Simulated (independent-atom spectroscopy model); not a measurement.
**Ion backscattering of K₃NiO₂**

Material: K₃NiO₂, density 2.642 g/cm³ (from a DFT-relaxed cell). Simulated ion backscattering from a thin film (Rutherford cross sections with L'Ecuyer screening, mean atomic weights, no energy loss or resonances); ideal resolution, and atoms about as light as the ion give no peak.

Conditions: 2 MeV ⁴He ions, scattering angle 170°.

```tsv
energy (keV)	assignment	relative intensity	kinematic factor	cross section (b/sr)
725	O	10.6	0.3625	0.0741
1330	K	100.0	0.6651	0.464
1525	Ni	73.1	0.7625	1.02
```

Q: How do the shares of the listed intensity compare with the atomic fractions?

A: K: 54.4 % of the intensity, 50.0 % of the atoms; Ni: 39.8 % of the intensity, 16.7 % of the atoms; O: 5.8 % of the intensity, 33.3 % of the atoms. The Rutherford cross section grows roughly as Z².
